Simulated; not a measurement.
Input and command of a calculation (plane waves; scalar-relativistic PAW potentials unless the input names others):

```yaml
crystal:
  lattice:
    - [6.1425250549, 0.0, 0.0]
    - [0.0, 6.1425250549, 0.0]
    - [0.0, 0.0, 4.7911695428]
  atoms:
    - { symbol: Sr, position: [0.5, 0.5, 0.0] }
    - { symbol: Sr, position: [0.5, 0.0, 0.5] }
    - { symbol: Sr, position: [0.0, 0.5, 0.5] }
    - { symbol: Mg, position: [0.0, 0.0, 0.0] }
basis:
  ecutwfc: 420
kpoints:
  mp_grid: { grid: [10, 10, 10] }
hamiltonian:
  xc: pbe
  pseudopotentials: { kind: nc }
scf:
  occupations: { method: gaussian, width: 0.15 }
  max_iter: 80
output:
  forces: true
  eigenvalues: true
  stress: true
magnetization:
  spin_polarized: true
  spin_orbit: true
```

```bash
dft run input.yaml --threads 1 --pin off --max-ram 2560MiB --backend cpu --events-out ev --progress --plain --runs-dir out
```

Will this input run?

The program refuses it, because of spin-orbit coupling on scalar files and without noncollinear: true (magnetization: not typed → {"spin_polarized": true, "spin_orbit": true}; hamiltonian.pseudopotentials: not typed → {"kind": "nc"}). Without those keys it is accepted.

Abridged log:
```
Error: 2 input errors — fix all and re-run
  1. inconsistent input (magnetization.spin_orbit, magnetization.noncollinear): true requires noncollinear: true — spin–orbit coupling acts on 2-spinor wavefunctions; set both flags
  2. inconsistent input (magnetization.spin_orbit, hamiltonian.pseudopotentials.kind): true requires a fully-relativistic hamiltonian.pseudopotentials.kind (nc_fr or paw_fr), or kind: all_electron without datasets and paw, which then solves Dirac's equation on LAPW. paw_fr resolves this project's PAW files (source: dft) by j as it reads them
```